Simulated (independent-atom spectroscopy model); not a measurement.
Calculated thin-foil intensities (RBEB ionisation, xraylib yields and rates) for an ideal detector. Only a fixed set of main lines is modelled (Kα, Kβ; from Sc Lℓ, Lη, Lα, Lβ1-4,6,15, Lγ1-3; from Gd Mα and Mβ, which are rough), and Siegbahn partners within 80 eV are merged at their weighted mean. Lines under 0.5 % are left out. Conditions: 200 keV beam, spectrum up to 20 keV.

Question: Which composition gives this spectrum?

| energy (keV) | relative intensity |
| --- | --- |
| 0.525 | 98.0 |
| 1.582 | 4.0 |
| 1.649 | 1.5 |
| 1.792 | 2.0 |
| 1.806 | 100.0 |
| 1.872 | 42.9 |
| 1.876 | 0.68 |
| 1.902 | 0.59 |
| 1.943 | 5.9 |
| 2.042 | 50.5 |
| 2.124 | 20.8 |
| 2.196 | 3.3 |
| 2.196 | 0.75 |
| 2.219 | 0.61 |
| 14.142 | 58.5 |
| 15.691 | 8.9 |
| 15.775 | 17.0 |
| 15.832 | 9.3 |
| 16.085 | 1.2 |
| 17.662 | 4.2 |
| 17.969 | 0.61 |

In this model the signal per atom, relative to the largest, is 0.486 for the peak at 0.525, 0.991 for the peak at 1.806, 1.00 for the peak at 2.042.

A. Sr₂Zr₇O₁₆
B. Sr₃Zr₂O₇
C. Sr₂ZrO₄
D. Sr₂Zr₃O₃

Answer: C. Assignments: 0.525 O Kα1,2, 1.582 Sr Lℓ, 1.649 Sr Lη, 1.792 Zr Lℓ, 1.806 Sr Lα1,2, 1.872 Sr Lβ1, 1.876 Zr Lη, 1.902 Sr Lβ6, 1.943 Sr Lβ3,4, 2.042 Zr Lα1,2, 2.124 Zr Lβ1, 2.196 Zr Lβ3,4, 2.196 Sr Lγ2,3, 2.219 Zr Lβ2,15, 14.142 Sr Kα1,2, 15.691 Zr Kα2, 15.775 Zr Kα1, 15.832 Sr Kβ1,3, 16.085 Sr Kβ2, 17.662 Zr Kβ1,3, 17.969 Zr Kβ2. Intensity over signal per atom gives O 98.0/0.486 ≈ 200, Sr 100.0/0.991 ≈ 100, Zr 50.5/1.00 ≈ 50, in the ratio 4 : 2 : 1.
